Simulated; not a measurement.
According to PBE (plane waves, PAW), ZrSiS in the tetragonal phase (P4/nmm; Zr on 2c, Si on 2a, S on 2c) relaxes to a = 3.553 Å, c = 8.140 Å. Its formation energy from the elements is -1232 meV/atom, with no fitted shifts.

Electronic character: metallic (no gap).

The workflow started from a Materials Project entry (that database holds measured and hypothetical structures alike); the Crystallography Open Database files this formula in space group No. 129, but the cells were not matched. Its standing as an ambient phase is unchecked. The PBE relaxation kept the symmetry of its start; whether a distortion lowers the energy is not shown. The run is not spin-polarised. The references are the lowest solids computed at this level, not always the standard phases. Scalar-relativistic: spin–orbit coupling is off unless named, which matters more the heavier the elements.

Potentials: the earlier of the program's two PAW sets.
